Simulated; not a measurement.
InS:
```
InS
1.0
    4.37733     0.00000     0.00000
    0.00000    10.68074     0.00000
    0.00000     0.00000     3.95041
In S
4 4
Direct
  0.37994   0.62011   0.50000
  0.62006   0.37989   0.50000
  0.87994   0.87989   0.00000
  0.12006   0.12011   0.00000
  0.51014   0.84962   0.50000
  0.48986   0.15038   0.50000
  0.01014   0.65038   0.00000
  0.98986   0.34962   0.00000
```

Cartesian axes are those of the cell as given.

### Question
Give the high-frequency dielectric tensor and the Born effective charge tensors of the independent atoms from DFPT, the unnamed program at the PBEsol level (PAW).

### Answer

ε∞:
```
9.26  0.00  0.00
0.00  12.8  0.00
0.00  0.00  9.44
```
Z* of atom 1 (In), rows: field, columns: displacement, in e:
```
 2.57   0.46   0.00
-0.34   2.79   0.00
 0.00   0.00   2.99
```
Z* of atom 5 (S), rows: field, columns: displacement, in e:
```
-2.57  -0.59   0.00
-0.44  -2.79   0.00
 0.00   0.00  -2.99
```

Static charges for comparison (Bader): In1 +0.88, S5 -0.88 e. Born charges measure polarisation by displacement and can exceed these by far.

Space group Pnnm. The first step of the workflow began from a Materials Project structure, measured or hypothetical; the Crystallography Open Database files this formula in space group No. 58, but the cells were not matched. Whether it is the stable phase at ambient conditions was not checked. The PBEsol relaxation kept the symmetry of its start; whether a distortion lowers the energy is not shown. Spin–orbit coupling is left out wherever it is not named.

Potentials: the later of the program's two PAW sets.
